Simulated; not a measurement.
**Is this Be3CdS2 stable against decomposition?**

These are results of DFT PBE, scalar-relativistic, plane waves, PAW, not measurements. Settings: cutoff 420 eV, Γ-centred meshes spaced at most about 0.3 Å⁻¹, and about 0.25 Å⁻¹ or finer for metals (2π included), Gaussian smearing. No spin polarisation.

Energies over the elements count from the elements' standard structures at the same level, with no fitted energy shifts.

Temperature and zero-point effects are left out. The reference form of S is held partly by dispersion forces, which this level lacks.

The competitors are the elements and 3 reference phases of this chemical system (from databases or known types: BeS, CdS, CdS2), relaxed at the same level; other known phases may be missing.

The candidate was reached from: YB2Ir3 type (C2/m).

```
Be Cd S
1.0
     3.42255   -4.68129    0.00000
     3.42255    4.68129    0.00000
    -1.38756    0.00000    2.97284
Be Cd S
3 1 2
Direct
  0.00000 0.50000 0.50000
  0.50000 0.00000 0.50000
  0.50000 0.50000 0.50000
  0.00000 0.00000 0.00000
  0.66226 0.33774 0.00000
  0.33774 0.66226 0.00000
```

Q: Where does it stand against these competitors?

A: Not stable. Its formation energy is 0.102 eV/atom. The lowest competing mixture at this composition is this:

| phase | space group | source | share of atoms | ΔE_f (eV/atom) |
| --- | --- | --- | --- | --- |
| Be | - | element | 0.1667 | 0.000 |
| Cd | - | element | 0.1667 | -0.0060 |
| BeS | F-43m (No. 216) | COD | 0.6667 | -1.070 |

The lowest database cell of Cd (-0.0060) lies slightly below the reference, hence the non-zero entry.

The mixture lies at -0.714 eV/atom, and the candidate lies 0.82 eV/atom above it. The candidate matches no cell in the subsets of the Crystallography Open Database and the Materials Project at hand. A phase this far over the hull is unlikely to be made.
